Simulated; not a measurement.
PbF₄:
```yaml
crystal:
  lattice:
    - [-2.14719, 2.14719, 3.98172]
    - [2.14719, -2.14719, 3.98172]
    - [2.14719, 2.14719, -3.98172]
  atoms:
    - { symbol: Pb, position: [0.00000, 0.00000, 0.00000] }
    - { symbol: F, position: [0.75255, 0.75255, 0.00000] }
    - { symbol: F, position: [0.24745, 0.24745, 0.00000] }
    - { symbol: F, position: [0.50000, 0.00000, 0.50000] }
    - { symbol: F, position: [0.00000, 0.50000, 0.50000] }
```

Relaxed with r²SCAN. Special points in fractions of this cell's reciprocal vectors: Γ (0.000, 0.000, 0.000); X (0.000, 0.000, 0.500); P (0.250, 0.250, 0.250); N (0.000, 0.500, 0.000); M (0.500, 0.500, -0.500); S (0.323, 0.677, -0.323); S0 (-0.323, 0.323, 0.323); R (-0.145, 0.145, 0.500); G (0.500, 0.500, -0.145).

**Question.** List the band energies nearest the valence-band maximum at these points for DFT-r²SCAN with PAW potentials.

**Answer.** In eV from the valence-band maximum; about four levels below and three above (degenerate sets whole), none deeper than 8.9 eV; … stands for higher levels left out; points with the same levels are listed once.

| k | below | above |
|---|---|---|
| Γ | -0.85 -0.85 -0.70 -0.20 -0.20 | 2.72 12.07 … |
| X | -0.26 -0.21 -0.13 0.00 | 6.20 9.64 … |
| P | -0.58 -0.58 -0.28 -0.10 -0.10 | 6.20 … |
| N | -0.50 -0.40 -0.33 -0.28 | 4.81 9.98 … |
| M | -0.65 -0.65 -0.09 -0.09 | 3.54 10.97 … |
| S | -0.54 -0.53 -0.31 -0.09 | 4.49 10.70 … |
| R | -0.47 -0.25 -0.23 -0.02 | 5.40 10.45 … |

Space group I4/mmm. The workflow started from a Materials Project entry (that database holds measured and hypothetical structures alike); the Crystallography Open Database files this formula in space group No. 139, but the cells were not matched. Its standing as an ambient phase is unchecked. The r²SCAN relaxation kept the symmetry of its start; its stability against distortions is not shown here. A crystal of weakly bound layers computed without a dispersion correction: the cell and the soft elastic constants depend strongly on that. Spin–orbit coupling is left out wherever it is not named.

Potentials: the later of the program's two PAW sets.
